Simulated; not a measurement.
## Hf3Br: balancing the decomposition

These are results of DFT PBE, scalar-relativistic, plane waves, PAW, not measurements. All cells share a 420 eV cutoff and Γ-centred k meshes spaced at most about 0.3 Å⁻¹ (about 0.25 or finer for metals, 2π included). No spin polarisation.

Formation energies are uncorrected and refer to the elements' standard structures at the same level. The references include crystalline Br.

These are static total energies at zero pressure. Weakly bound directions are ill-defined at this level, which has no dispersion term (HfBr4 Pa-3). Spin–orbit coupling, which can matter for Hf, is left out. In Hf3Br P4/mmm an odd number of electrons in the primitive cell allows no gap without spin; a larger cell or a magnetic state could open one. A magnetic state wasn't ruled out in cells without spin, among them Hf3Br P4/mmm. The reference form of Br is held partly by dispersion forces, which this level lacks.

A trial structure of Hf3Br (reached from: Tm3Mg type (P4/mmm); relaxed: space group P4/mmm (No. 123), a = 3.218 Å, c = 8.761 Å) has a formation energy of -0.042 eV/atom. At its composition the lowest mixture among the elements and 2 reference phases computed alike (others may be missing) consists of these:

| phase | source | ΔE_f (eV/atom) |
| --- | --- | --- |
| Hf (solid) | element | -0.001 |
| HfBr4 (Pa-3) | Materials Project | -1.379 |

The lowest database cell of Hf (-0.001) lies slightly below the reference, hence the non-zero entry.

Question: Write the balanced decomposition and find its energy per atom, per formula unit and per mole of formula units.

Answer: Balancing Hf and Br gives 4 Hf3Br → 11 Hf + HfBr4. The left side holds 16 atoms, and the products take 11/16 (Hf) and 5/16 (HfBr4) of them. The mixture therefore lies at 11/16 × (-0.001) + 5/16 × (-1.379) = -0.432 eV/atom. The reaction energy is -0.432 − (-0.042) = -0.390 eV/atom. Times 4 atoms that is -1.560 eV per Hf3Br, and times 96.485 it is -151 kJ per mole of Hf3Br. Decomposition is downhill, so the trial structure is unstable against this mixture.
